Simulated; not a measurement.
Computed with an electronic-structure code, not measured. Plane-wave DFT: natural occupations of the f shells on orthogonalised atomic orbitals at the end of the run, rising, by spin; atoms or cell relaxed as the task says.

```
cell
1.0
     0.0000    5.2303    5.2303
     5.2303    0.0000    5.2303
     5.2303    5.2303    0.0000
K Eu Cu Cl
2 1 1 6
Direct
  0.2500 0.2500 0.2500
  0.7500 0.7500 0.7500
  0.0000 0.0000 0.0000
  0.5000 0.5000 0.5000
  0.2623 0.2623 0.7377
  0.2623 0.7377 0.7377
  0.7377 0.7377 0.2623
  0.2623 0.7377 0.2623
  0.7377 0.2623 0.7377
  0.7377 0.2623 0.2623
```

Starting moments (μB): Eu 7, Cu 1; others 0.

- cell charge: 0 e
- spin: collinear
- scf start: atoms
- lower state search: off
- functional: PBE
- wave cutoff: 420 eV
- k mesh: 4, 4, 4
- k shift: 0, 0, 0 mesh steps
- gaussian smearing: 0.1 eV
- task: single point

Question: How are the f shells occupied at the end?

Answer: 

```csv
shell atom,shell element,shell spin,shell occupation 1 (e),shell occupation 2 (e),shell occupation 3 (e),shell occupation 4 (e),shell occupation 5 (e),shell occupation 6 (e),shell occupation 7 (e)
3,Eu,up,0.85,0.85,0.85,1,1,1,1
3,Eu,down,0,0.01,0.01,0.01,0.02,0.02,0.02
```

Caveats: 4f shell without a U, which puts 4f levels too near the Fermi level; coarse k mesh; occupations loosely converged; open f or d shells may hold a state above the lowest.

Time and hardware: the PBE single point behind this (10 atoms in its input) took 8.2 s (wall time) on 8 threads of Arm Neoverse V2, with a peak memory of 1.1 GiB. Command: `dft run input.yaml --threads 8 --pin off --max-ram 14336MiB --backend cpu --events-out ev --progress --plain --runs-dir out`. The host was shared with other jobs. The program was a development build.
